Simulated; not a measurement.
Relaxed candidate structures of TiSi$_{2}$:

A. Cmmm (No. 65), oS6; a = 5.286 Å, b = 7.197 Å, c = 2.627 Å, α = β = γ = 90.00°; Si 4e (0.250, 0.250, 0.000); Ti 2d (0.500, 0.500, 0.500)

B. Cmcm (No. 63), oS12, AFLOW prototype A2B_oC12_63_2c_c (C49, as in ZrSi2); a = 3.515 Å, b = 13.348 Å, c = 3.557 Å, α = 90.00°, β = 90.00°, γ = 90.00°; Si 4c (0.000, 0.060, 0.250); Si 4c (0.000, 0.250, 0.750); Ti 4c (0.000, 0.398, 0.250)

C. P4₂/mnm (No. 136), tP6; a = b = 6.7009 Å, c = 2.5774 Å, α = β = γ = 90.00°; Ti 2a (0.000, 0.000, 0.000); Si 4g (0.235, 0.235, 0.500)

D. P-62m (No. 189), hP9, AFLOW prototype A2B_hP9_189_fg_bc (C22, as in Fe2P); a = b = 6.767 Å, c = 3.483 Å, α = β = 90.00°, γ = 120.00°; Si 3f (0.000, 0.264, 0.000); Si 3g (0.377, 0.377, 0.500); Ti 1b (0.000, 0.000, 0.500); Ti 2c (0.333, 0.667, 0.000)

E. Pmma (No. 51), oP6; a = 8.3605 Å, b = 2.6197 Å, c = 4.5553 Å, α = β = γ = 90.00°; Si 2f (0.250, 0.500, 0.674); Si 2b (0.000, 0.500, 0.000); Ti 2e (0.250, 0.000, 0.185)

F. Pbcm (No. 57), oP12; a = 5.7985 Å, b = 6.2698 Å, c = 4.8741 Å, α = β = γ = 90.00°; Ti 4d (0.332, 0.098, 0.250); Si 4d (0.105, 0.450, 0.250); Si 4c (0.693, 0.250, 0.000)

Question: Order them by energy per atom (lowest first) at the level PBEsol (plane waves to 420 eV, PAW, scalar-relativistic).

Answer: B (reference), F (+0.30 eV/atom), E (+0.43 eV/atom), A (+0.45 eV/atom), D (+0.63 eV/atom), C (+0.95 eV/atom)

Probably no minimum, since a slightly shaken restart fell lower: Cmmm, oS6 (by 0.02 eV/atom, to Pmma). Each run could gain symmetry but not lose that of its start, so entries can be saddle points. B is the known metastable C49 phase of TiSi$_{2}$; the stable C54 phase is not among the candidates. The others are generated cells that were not matched to a known phase here. Static energies at zero pressure. Each cell has its own k-point mesh; energy differences are given only to the digits this allows. No spin polarisation in the result. A magnetic state may lie lower.
